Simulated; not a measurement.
Here is the system:

BaMg₂P₂:
```xyz
5
Lattice="4.3680 0.0000 0.0000 -2.1840 3.7828 0.0000 0.0000 0.0000 7.6061" Properties=species:S:1:pos:R:3 pbc="T T T"
Ba     0.0000     0.0000     0.0000
Mg     2.1840     1.2609     2.8716
Mg     0.0000     2.5219     4.7346
P      2.1840     1.2609     5.4954
P      0.0000     2.5219     2.1107
```

This is the r²SCAN-relaxed structure. x, y and z are the axes in which the lattice vectors are written.

### Question
All from DFT-r²SCAN with PAW potentials, unless another level is named. Estimate the gap with spin–orbit coupling.

### Answer
1.46 eV.

### Question
Next, the smallest direct gap on the standard path?

### Answer
2.11 eV.

### Question
Predict the hole effective mass, band 1 of 2 at the edge.

### Answer
0.92 along x, 0.94 along z (mₑ).

Space group P-3m1. The workflow started from a Materials Project entry (that database holds measured and hypothetical structures alike); the Crystallography Open Database copy checked does not list it. Whether it is the stable phase at ambient conditions was not checked. The r²SCAN relaxation kept the symmetry of its start; its stability against distortions is not shown here. Spin–orbit coupling is left out wherever it is not named.

Potentials: the later of the program's two PAW sets.
